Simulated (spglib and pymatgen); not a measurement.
## WSeS: one structure

Space group P3m1 (No. 156); a = b = 3.248 Å, c = 22.773 Å, α = β = 90.00°, γ = 120.00°

| atom | site | symmetry | x | y | z |
|---|---|---|---|---|---|
| W | 1a | 3m. | 0.0000 | 0.0000 | 0.1505 |
| W | 1b | 3m. | 0.3333 | 0.6667 | 0.4513 |
| Se | 1a | 3m. | 0.0000 | 0.0000 | 0.5254 |
| Se | 1a | 3m. | 0.0000 | 0.0000 | 0.3772 |
| S | 1b | 3m. | 0.3333 | 0.6667 | 0.0830 |
| S | 1b | 3m. | 0.3333 | 0.6667 | 0.2181 |

**Question.** Which reflections appear in the electron diffraction pattern down [010]?

**Answer.** one of each Friedel pair, out to 0.40 1/Å (kinematic intensities, thin crystal, no double diffraction; above 0.5 % of the strongest):

```
hkl     g (1/Å)   d (Å)  I (%)
------  -------  ------  -----
001       0.044  22.773    100
002       0.088  11.387     20
003       0.132   7.591     92
004       0.176   5.693     23
005       0.220   4.555    1.8
006       0.263   3.796    0.8
100       0.356   2.813     31
101       0.358   2.791    8.2
1 0 -1    0.358   2.791     11
102       0.366   2.731    8.5
103       0.379   2.637     17
1 0 -3    0.379   2.637    4.0
009       0.395   2.530    1.2
104       0.397   2.522    2.7
1 0 -4    0.397   2.522     23
```

Coordinates from mp-1023929 of the Materials Project (computed, not measured). By spglib and pymatgen, symprec 0.01 Å.
